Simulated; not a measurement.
LaTiHO₂ in space group P4/mmm (No. 123; La on 1d, Ti on 1a, O on 2f, H on 1b) under volume change, PBEsol (plane waves, PAW), shape and atoms relaxed at each volume.

```tsv
V (Å³/atom)	E − E(relaxed) (meV/atom)	P (GPa)
10.417	53.8	18.23
10.760	22.6	11.14
11.104	5.3	5.13
11.447	0.0	0.00
11.791	4.8	-4.35
12.134	…	…
12.477	…	…
```

Problem. Fill in the missing entries.

Solution. 
- 12.134, E − E(relaxed) (meV/atom): 18.2
- 12.134, P (GPa): -8.06
- 12.477, E − E(relaxed) (meV/atom): 38.9
- 12.477, P (GPa): -11.21

Problem. What does a third-order Birch–Murnaghan fit give for V₀, B₀ and B′?

Solution. V₀ = 11.45 Å³/atom, B₀ = 157 GPa, B′ = 4.4.

The start of the workflow was typed in or built on a structure type; neither database checked (COD, Materials Project) lists it. Its standing as an ambient phase is unchecked. The PBEsol relaxation kept the symmetry of its start; whether a distortion lowers the energy is not shown. The workflow began spin-polarised and lost its moments. Spin–orbit coupling is left out wherever it is not named.

Potentials: the earlier of the program's two PAW sets. The files were generated under PBE; for other functionals the program regenerates the frozen cores, and for LDA and PBEsol the local potential too.
